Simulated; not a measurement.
Cr:
```
CELL_PARAMETERS angstrom
      2.83246     0.00000     0.00000
      0.00000     2.83246     0.00000
      0.00000     0.00000     2.83246
ATOMIC_POSITIONS crystal
  Cr 0.00000 0.00000 0.00000
  Cr 0.50000 0.50000 0.50000
```
The run started spin-polarised and ended antiferromagnetic.

Relaxed with PBE+D3(BJ) (plane waves, PAW). Indices refer to the conventional cell of Im-3m, a = b = c = 2.8325 Å, α = β = γ = 90.00°.

Problem. Simulate the powder diffraction pattern (Cu Kα, λ = 1.54184 Å; lines above 1 %) up to 2θ = 90°.

Solution. Simulated powder pattern, Cu Kα, λ = 1.54184 Å (kinematic, ideal powder, no thermal factors, no anomalous dispersion; the 30 strongest lines at most, above 1 %, up to 2θ = 90°):

```csv
2θ (°),d (Å),I/Imax (%),hkl
45.28,2.003,100,(110)
65.96,1.416,14,(200)
83.62,1.156,27,(211)
```

The PBE+D3(BJ) relaxation kept the symmetry of its start, as lowered by the spin order. The final state is antiferromagnetic, chosen from 4 collinear starts compared on coarse meshes (ties went to the first, and starts can fall back to one state), not a proven ground state. Textbook magnetic order: a spin-density-wave antiferromagnet. The pairwise dispersion correction was not fitted to metals. Point labels and valley counts follow the cell and symmetry of the run, lower than the named group.

Potentials: the earlier of the program's two PAW sets.
